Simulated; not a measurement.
Ga2O3 in space group Cmcm (No. 63; Ga on 4c, Ga on 4a, O on 8f, O on 4c) at seven volumes, the unnamed program at the r²SCAN level (PAW), shape and atoms relaxed at each. One row is withheld.

```json
[
 {"V (Å³/atom)": "8.391", "P (GPa)": "23.56", "gap on the k-mesh (eV)": "3.16"},
 {"V (Å³/atom)": "8.668", "P (GPa)": "14.04", "gap on the k-mesh (eV)": "2.83"},
 {"V (Å³/atom)": "8.944", "P (GPa)": "6.26", "gap on the k-mesh (eV)": "2.55"},
 {"V (Å³/atom)": "9.221", "P (GPa)": "0.00", "gap on the k-mesh (eV)": "2.32"},
 {"V (Å³/atom)": "9.498", "P (GPa)": "-4.87", "gap on the k-mesh (eV)": "2.13"},
 {"V (Å³/atom)": "9.774", "P (GPa)": "-8.53", "gap on the k-mesh (eV)": "2.00"},
 {"V (Å³/atom)": "10.051", "P (GPa)": "?", "gap on the k-mesh (eV)": "?"}
]
```

**Question.** Fit the shown pressures and predict the withheld one.

**Answer.** Third-order Birch–Murnaghan: P = (3/2)B₀(x^(7/2) − x^(5/2))[1 + (3/4)(B′ − 4)(x − 1)] with x = (V₀/V)^(2/3). Least squares on the six rows gives V₀ = 9.225 Å³/atom, B₀ = 181.4 GPa, B′ = 6.80. At V = 10.051, x = 0.9444 and P = -11.58 GPa. The run itself gave -11.12 GPa.

**Question.** Do the same for the gap.

**Answer.** A parabola in y = ln(V/V₀) gives E_g = 2.32 + (-6.8)y + (22)y² eV; at y = 0.0858 that is 1.90 eV. The run gave 1.90 eV.

The workflow started from a Materials Project entry (that database holds measured and hypothetical structures alike); the Crystallography Open Database copy checked does not list it. It is not the phase usual at ambient conditions (monoclinic β-Ga2O3, space group No. 12). The r²SCAN relaxation kept the symmetry of its start. At this level the phase is dynamically unstable (imaginary phonons). Spin–orbit coupling is left out wherever it is not named.

Potentials: the later of the program's two PAW sets.
